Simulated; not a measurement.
Total density of states per atom from plane-wave PAW PBE, in 0.25 eV bins, energy from the Fermi level:

(E (eV), states/eV/atom): (-7.85, 0.00); (-7.60, 0.16); (-7.35, 0.26); (-7.10, 0.44); (-6.85, 0.51); (-6.60, 0.27); (-6.35, 0.43); (-6.10, 0.66); (-5.85, 1.29); (-5.60, 1.00); (-5.35, 0.36); (-5.10, 0.24); (-4.85, 0.85); (-4.60, 0.50); (-4.35, 0.23); (-4.10, 0.34); (-3.85, 0.71); (-3.60, 0.67); (-3.35, 0.64); (-3.10, 0.80); (-2.85, 0.87); (-2.60, 0.71); (-2.35, 0.77); (-2.10, 0.79); (-1.85, 0.45); (-1.60, 0.58); (-1.35, 0.49); (-1.10, 0.40); (-0.85, 0.39); (-0.60, 0.22); (-0.35, 0.31); (-0.10, 0.53); (0.15, 0.61); (0.40, 0.73); (0.65, 1.29); (0.90, 1.31); (1.15, 1.59); (1.40, 1.08); (1.65, 0.66); (1.90, 0.71); (2.15, 0.90); (2.40, 0.61); (2.65, 0.66); (2.90, 0.65); (3.15, 0.54); (3.40, 0.50); (3.65, 1.24); (3.90, 0.39); (4.15, 0.09); (4.40, 0.03); (4.65, 0.05)

**Question.** Pick the material that matches.
A. Ta2H2NO2, M2XT2 MXene (fcc sites)-type layer
B. V2NS2, M2XT2 MXene (fcc sites)-type layer
C. W2CTe2, M2XT2 MXene (fcc sites)-type layer
D. Hf2NS2, M2XT2 MXene (fcc sites)-type layer

**Answer.** B, V2NS2, M2XT2 MXene (fcc sites)-type layer

Space group P-3m1 (M2XT2 MXene (fcc sites)-type). The layer was typed in or built on a layer type; whether it exists free-standing was not checked. The PBE relaxation kept the symmetry of its start; whether a distortion lowers the energy is not shown. The workflow began spin-polarised and lost its moments.

Potentials: the later of the program's two PAW sets.
